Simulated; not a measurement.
## Si: stiffness from a series of strains

```yaml
crystal:
  lattice:
    - [-2.25100, 2.36850, 1.27500]
    - [2.25100, -2.36850, 1.27500]
    - [2.25100, 2.36850, -1.27500]
  atoms:
    - { symbol: Si, position: [0.80700, 0.55700, 0.25000] }
    - { symbol: Si, position: [0.19300, 0.44300, 0.75000] }
```

Atom numbers follow the list: Si1, Si2.

The cell comes from COD entry 9011656, which wasn't checked; take it as a given geometry.

Theory: DFT, LDA, all-electron LAPW, scalar-relativistic.

Sampling and basis: a Γ-centred 16×16×16 k mesh, Fermi–Dirac smearing of 0.05 eV, basis error target 0.5 meV/atom, no spin polarisation.

The strain is applied along the Cartesian axes of the cell as listed (the other components stay zero). Fractional coordinates are held (clamped ions).

σ is the change of stress from the unstrained cell, whose pressure is 10.79 GPa (positive in compression); in σ tension is positive, so slopes are stress–strain coefficients at that pressure. In a metal the k mesh adds noise.

Only quantities that a quadratic follows smoothly over the whole series are listed; rougher ones are left out.

```
εxx = εyy  σzz (GPa)  σxx (GPa)
  -0.0300      -7.25     -11.16
  -0.0200      -4.47      -7.20
  -0.0100      -2.26      -3.32
   0.0000       0.00       0.00
   0.0200       4.37       5.54
   0.0300       6.42       7.95
```

(1) Fit the series and read off the stiffness at zero strain.

(2) One run, at εxx = εyy = 0.0100, is withheld. Predict its row.

Answers

(1) Least-squares fits y = p0 + p1 x + p2 x² to the rows give σzz (GPa): p1 = 226, p2 = -500; σxx (GPa): p1 = 318, p2 = -1800. So C13 + C23 = 226 GPa and C11 + C12 = 318 GPa, for these axes.

(2) The fits give 2.28, 2.97; the run gave 2.19, 2.91.

Cost: 7 timed runs behind this (inputs of 2 atoms) needed 25 to 27 s of wall time each (median 26 s), on one thread of Intel Xeon 6975P-C (Granite Rapids). Launch command: `dft run input.yaml --threads 1 --pin off --max-ram 3072MiB --backend cpu --events-out ev --progress --plain --runs-dir out`. The hosts were shared, and the program was a development build.
